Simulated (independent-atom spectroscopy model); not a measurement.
X-ray reflectivity of NbN / MoS₂ / Be / Si

Calculated: specular X-ray reflectivity by Parratt recursion with Névot-Croce roughness and Henke factors; no beam divergence or background; θ is the grazing angle of incidence, not 2θ. Photon energy 8047.8 eV; layers from the top.

```
layer  density (g/cm³)  thickness (nm)  roughness of its top (nm)
  NbN             7.73            17.7                       0.71
 MoS₂             4.97            8.54                       0.51
   Be             1.67            4.68                       0.64
   Si             2.33       substrate                       0.38
```

```tsv
θ (°)	log₁₀ R
0.08	-0.01
0.11	-0.01
0.14	-0.02
0.17	-0.02
0.2	-0.03
0.23	-0.04
0.26	-0.04
0.29	-0.06
0.32	-0.07
0.35	-0.12
0.38	-0.25
0.41	-0.62
0.44	-0.95
0.47	-1.54
0.5	-1.51
0.53	-1.21
0.56	-1.30
0.59	-1.80
0.62	-3.17
0.65	-2.14
0.68	-1.88
0.71	-1.99
0.74	-2.34
0.77	-2.67
0.8	-2.69
0.83	-2.74
0.86	-2.98
0.89	-3.15
0.92	-2.96
0.95	-2.80
0.98	-2.80
1.01	-2.97
1.04	-3.40
1.07	-4.46
1.1	-3.77
1.13	-3.26
1.16	-3.13
1.19	-3.25
1.22	-3.66
1.25	-4.53
```

The reflectivity stays below one half from 0.41° on. Away from its ends the grid shows 4 minima deeper than 0.02 in log₁₀ R, and log₁₀ R is -4.5 at 1.25°.
